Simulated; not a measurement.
# How the vibrations of Ta3Ru change with volume

Level of theory: DFT LDA, scalar-relativistic, plane waves, PAW. Settings: 420 eV plane-wave cutoff, Γ-centred 12×12×12 mesh, Fermi-Dirac smearing of 0.15 eV. No spin polarisation. Phonons by linear response, acoustic sum rule imposed.

Equilibrium structure at this level:
```
CELL_PARAMETERS angstrom
0.00000 3.17357 3.17357
3.17357 0.00000 3.17357
3.17357 3.17357 0.00000
ATOMIC_POSITIONS crystal
Ta 0.25000 0.25000 0.25000
Ta 0.75000 0.75000 0.75000
Ta 0.50000 0.50000 0.50000
Ru 0.00000 0.00000 0.00000
```

In a metal, frequencies depend on the k mesh and the smearing, soft modes most. Spin–orbit coupling is left out, which can shift energies with elements as heavy as these.

Cells at 0.98 and 1.02 times the equilibrium volume were relaxed in shape and atoms as far as symmetry leaves them free; γ = −d ln ν / d ln V, modes matched by rank. Linear response on a 2×2×2 q mesh; q in fractions of the reciprocal vectors.

Q: Give the frequencies (cm⁻¹) at the three volumes and the mode Grüneisen parameters.

A:
```
               q  0.98 V    V  1.02 V     γ  degeneracy
  0.00 0.00 0.00     169  163     157  1.90           3
  0.00 0.00 0.00     194  187     179  2.06           3
  0.00 0.00 0.00     199  192     185  1.79           3
 0.00 0.00 -0.50     112  108     105  1.54           2
 0.00 0.00 -0.50     125  121     118  1.43           2
 0.00 0.00 -0.50     147  143     138  1.53           1
 0.00 0.00 -0.50     158  154     150  1.35           1
 0.00 0.00 -0.50     185  176     167  2.53           1
 0.00 0.00 -0.50     189  183     177  1.57           1
 0.00 0.00 -0.50     200  194     184  2.07           2
 0.00 0.00 -0.50     203  194     187  2.08           2
0.00 -0.50 -0.50     111  107     103  2.00           2
0.00 -0.50 -0.50     126  122     118  1.76           2
0.00 -0.50 -0.50     127  123     119  1.74           1
0.00 -0.50 -0.50     158  154     149  1.49           2
0.00 -0.50 -0.50     165  160     154  1.68           1
0.00 -0.50 -0.50     193  187     181  1.65           1
0.00 -0.50 -0.50     208  200     193  1.81           1
0.00 -0.50 -0.50     219  209     199  2.36           2
```

Q: What pressures hold the two strained cells, and what bulk modulus follows?

A: 5.35 GPa at 0.98 V and -4.83 GPa at 1.02 V, so B = −dP/d ln V ≈ 254 GPa.

Wall times, where recorded: LDA single point (2 runs, 4 atoms), 2.9 s each; LDA cell relaxation (4 atoms), 14 s; LDA phonon run (3 runs), 5.6 to 5.7 min each. They ran on 2 threads of Arm Neoverse V2. Launch command: `dft run input.yaml --threads 2 --pin off --max-ram 6144MiB --backend cpu --events-out ev --progress --plain --runs-dir out`. The times give a sense of scale, and aren't a controlled comparison. The hosts were shared, and the program was a development build.
